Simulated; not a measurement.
A starting guess for B2CO:

```yaml
crystal:
  lattice:
    - [2.66000, 0.00000, 0.00000]
    - [0.00000, 2.66000, 0.00000]
    - [0.00000, 0.00000, 3.68000]
  atoms:
    - { symbol: B, position: [0.00000, 0.50000, 0.26000] }
    - { symbol: B, position: [0.50000, 0.00000, 0.74000] }
    - { symbol: C, position: [0.00000, 0.00000, 0.00000] }
    - { symbol: O, position: [0.50000, 0.50000, 0.50000] }
```

Problem. What pressure and largest force component does r²SCAN (plane waves, PAW) find here?

Solution. -9.9 GPa and 4.85 eV/Å.

Problem. Cell and atoms are relaxed under the start's symmetry. What changes?

Solution. The volume shrinks by 1.4 % and the energy changes by -148 meV/atom; space group P-4m2. Structure at the end of this first relaxation, on a 9×9×7 k-mesh:
```yaml
crystal:
  lattice:
    - [2.64821, 0.00000, 0.00000]
    - [0.00000, 2.64821, 0.00000]
    - [0.00000, 0.00000, 3.66091]
  atoms:
    - { symbol: B, position: [0.00000, 0.50000, 0.22794] }
    - { symbol: B, position: [0.50000, 0.00000, 0.77206] }
    - { symbol: C, position: [0.00000, 0.00000, 0.00000] }
    - { symbol: O, position: [0.50000, 0.50000, 0.50000] }
```

The start of the workflow was typed in or built on a structure type; neither database checked (COD, Materials Project) lists it. Whether it is the stable phase at ambient conditions was not checked. Symmetry was held in the r²SCAN relaxation; whether a distortion lowers the energy is not shown.

Potentials: the earlier of the program's two PAW sets. The files were generated under PBE; for other functionals the program regenerates the frozen cores, and for LDA and PBEsol the local potential too.
